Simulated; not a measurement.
## antiAuCu3-structured Pa3Cu

Method: PBEsol, scalar-relativistic; collinear spin; PAW, 420 eV, 8×8×8 k-mesh, Gaussian smearing of 0.05 eV. The datasets are the program's generated set soft_2.

```xyz
4
Lattice="4.3819 0.0000 0.0000 0.0000 4.3819 0.0000 0.0000 0.0000 4.3819" Properties=species:S:1:pos:R:3 pbc="T T T"
Pa    0.0000    2.1910    2.1910
Pa    2.1910    2.1910    0.0000
Pa    2.1910    0.0000    2.1910
Cu    0.0000    0.0000    0.0000
```

This is a trial structure made by placing the elements on a prototype's sites, so it needn't be the stable form.

Magnetic state: non-magnetic, site spin moments none.

The cell is relaxed to zero pressure at this level.

The cell has space group Pm-3m (read at 0.01 Å). In it the stress is -0.01, -0.01, -0.01, 0.00, 0.00, 0.00 GPa and the largest force component 0.000 eV/Å. Each change below starts from this cell, without further relaxation. Stress is in GPa, positive in compression, in the order xx, yy, zz, yz, xz, xy; energies are counted from the cell above and are free energies with the smearing's entropy, which match forces and stress in a metal.

Q: What happens when atom 3 (Pa) is moved by 0.12 Å along x?

A: The energy changes by 15.1 meV per cell, and the force on it along the shift is -0.247 eV/Å (−F/u = 2.06 eV/Å²). Stress: 0.20, -0.01, 0.22, 0.00, 0.00, 0.00.
```
atom  Fx (eV/Å)     Fy     Fz
 Pa1      0.393  0.000  0.000
 Pa2     -0.370  0.000  0.000
 Pa3     -0.247  0.000  0.000
 Cu4      0.225  0.000  0.000
```
In a harmonic crystal the energy would rise by −½F·u = ½ × 2.06 × 0.12² eV = 14.8 meV, which matches.

Q: What stress follows from an engineering strain of 3 % in xx, atoms carried along?

A: -3.36, -2.83, -2.83, 0.00, 0.00, 0.00 GPa; the energy changes by 28.1 meV per cell.
The change of the stress over the strain gives a clamped-atom stiffness of about 111 GPa for this component, a secant value that lies under the elastic constant in tension and over it in compression, by several per cent for each per cent of strain.
In a harmonic crystal the energy would rise by V(½Cε² − σ₀ε), with σ₀ the stress of the unstrained cell, = 26.6 meV, close to the run's value; the rest has the sign of the anharmonic part, which a secant stiffness overstates.

Scalar-relativistic only: spin–orbit splittings of the heavy atoms' levels are missing. The starting moments died out; a magnetic state reached from other starts isn't excluded.

Time and hardware: 3 timed runs behind this (inputs of 4 atoms) needed 26 to 42 s of wall time each, on 4 threads (processor not recorded). The program was a development build.
